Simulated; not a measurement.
Relaxed-ion elastic tensor of K2Sn2O3 in space group I2_13 (No. 199; K on 8a, Sn on 8a, O on 12b) in GPa (Voigt order), the unnamed program at the r²SCAN level (PAW); density 4.13 g/cm³, 20.87 Å³ per atom.

```
      1     2     3     4     5     6
-  ----  ----  ----  ----  ----  ----
1  48.7  15.5  15.5   0.0   0.0   0.0
2  15.5  48.7  15.5   0.0   0.0   0.0
3  15.5  15.5  48.7   0.0   0.0   0.0
4   0.0   0.0   0.0  20.8   0.0   0.0
5   0.0   0.0   0.0   0.0  20.8   0.0
6   0.0   0.0   0.0   0.0   0.0  20.8
```

Problem. Is the crystal mechanically stable?

Solution. Yes: the smallest eigenvalue of C is 20.8 GPa.

Problem. Work out the Voigt, Reuss and Hill averages.

Solution. K_V = 26.6, K_R = 26.6, K_H = 26.6; G_V = 19.1, G_R = 18.9, G_H = 19.0 GPa.

Problem. Give Young's modulus, Poisson's ratio, Pugh's ratio and the universal anisotropy index.

Solution. E = 9KG/(3K + G) = 46.1 GPa; ν = 0.21; K/G = 1.40 (brittle by the Pugh limit of 1.75); A_U = 5G_V/G_R + K_V/K_R − 6 = 0.06.

Problem. Estimate the sound speeds and the Debye temperature.

Solution. v_l = √((K + 4G/3)/ρ) = 3550 m/s, v_t = √(G/ρ) = 2140 m/s, mean 2370 m/s; Θ = (h/k)(3n/4πV)^(1/3) v_m = 256 K.

Problem. Give the Zener ratio and Young's modulus along [100], [110] and [111].

Solution. A = 2C44/(C11 − C12) = 1.25; 1/E = S11 − 2(S11 − S12 − S44/2)Γ with Γ = 0, 1/4, 1/3 gives 41.2, 47.1, 49.5 GPa.

Problem. Solve the Christoffel equation for the three sound speeds along [100], [110], [111].

Solution. Eigenvalues of C_ijkl n_j n_l equal ρv² (piezoelectric stiffening left out). In km/s, slowest first: [100] 2.24, 2.24, 3.43; [110] 2.00, 2.24, 3.58; [111] 2.09, 2.09, 3.63.

The workflow started from a Materials Project entry (that database holds measured and hypothetical structures alike); the Crystallography Open Database copy checked does not list it. COD files the formula under space group No. 166, so this cell is another polymorph or a model. Its standing as an ambient phase is unchecked. The r²SCAN relaxation kept the symmetry of its start; its stability against distortions is not shown here. Spin–orbit coupling is left out wherever it is not named.

Potentials: the later of the program's two PAW sets.
